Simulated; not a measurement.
Question: SrTiO₃ in space group I4/mcm (No. 140; Sr on 4b, Ti on 4c, O on 8h, O on 4a) is relaxed with plane-wave PAW PBEsol. What lattice parameters of the conventional cell result?

Answer: a = 5.487 Å, c = 7.808 Å.

Question: Give the free coordinates with the occupied sites.

Answer: In one choice of origin and axes:

| atom | site | symmetry | x | y | z |
|---|---|---|---|---|---|
| Sr | 4b | -42m | 0.0000 | 0.5000 | 0.2500 |
| Ti | 4c | 4/m.. | 0.0000 | 0.0000 | 0.0000 |
| O | 8h | m.2m | 0.2255 | 0.2745 | 0.0000 |
| O | 4a | 422 | 0.0000 | 0.0000 | 0.2500 |

Question: Is it a metal or does it have a gap at this level?

Answer: A gap of 1.97 eV.

The first step of the workflow began from a Materials Project structure, measured or hypothetical; the Crystallography Open Database files this formula in space group No. 140, but the cells were not matched. It is not the phase usual at ambient conditions (space group No. 221). The cell was relaxed with PBEsol under the symmetry of its start. At this level the phase is dynamically unstable (imaginary phonons). The run is not spin-polarised. Spin–orbit coupling is left out wherever it is not named.

Potentials: the later of the program's two PAW sets.
